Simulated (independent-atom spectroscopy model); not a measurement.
# X-ray reflectivity of BN / HfO₂ / CuO / In / MgO

Calculated: specular X-ray reflectivity by Parratt recursion with Névot-Croce roughness and Henke factors; no beam divergence or background; θ is the grazing angle of incidence, not 2θ. Photon energy 17479.3 eV; layers from the top.

```csv
layer,density (g/cm³),thickness (nm),roughness of its top (nm)
BN,2.03,9.97,0.28
HfO₂,9.37,24.2,0.79
CuO,5.76,46.2,0.82
In,6.5,5.41,0.5
MgO,3.58,substrate,0.45
```

```csv
θ (°),log₁₀ R
0.06,0.00
0.07,0.00
0.08,-0.01
0.09,-0.01
0.1,-0.01
0.11,-0.02
0.12,-0.03
0.13,-0.04
0.14,-0.07
0.15,-0.10
0.16,-0.14
0.17,-0.19
0.18,-0.27
0.19,-0.42
0.2,-0.84
0.21,-1.04
0.22,-0.92
0.23,-1.14
0.24,-1.33
0.25,-1.88
0.26,-1.63
0.27,-1.80
0.28,-1.68
0.29,-2.15
0.3,-2.41
0.31,-3.01
0.32,-2.95
0.33,-2.69
0.34,-2.82
0.35,-2.37
0.36,-2.61
0.37,-2.69
0.38,-2.77
0.39,-3.14
0.4,-2.67
0.41,-2.84
0.42,-2.54
0.43,-2.77
0.44,-3.01
0.45,-3.11
```

The reflectivity stays below one half from 0.19° on. Away from its ends the grid shows 7 minima deeper than 0.02 in log₁₀ R, and log₁₀ R is -3.1 at 0.45°. Above the critical angle this step would barely resolve the fastest fringes.
